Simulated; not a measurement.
CdSe (rock salt, Fm-3m), the unnamed program at the PBEsol level (PAW), all energies at zero smearing, with the estimated change up to a 700 eV cutoff added, with one set of potentials and settings (totals compare only within such a set). Cell of 2 atoms (1 Cd, 1 Se): -13609.227 eV.

```tsv
element	reference phase	E (eV/atom)
Cd	P6_3/mmc, 2 atoms in the cell	-8184.0667
Se	P3_121, 3 atoms in the cell	-5424.2079
```

Formation energy per atom, worked out: (-13609.227 − 1×(-8184.0667) − 1×(-5424.2079))/2 = -0.476 eV/atom (-46 kJ per mol of atoms), at 0 K, without zero-point energy or fitted corrections.

This is a known high-pressure phase of the composition, computed here at zero pressure and temperature. The PBEsol relaxation kept the symmetry of its start; of distortions, only those at the zone centre were tested. The references are the lowest solids computed at this level, not always the standard phases.

Potentials: the later of the program's two PAW sets.
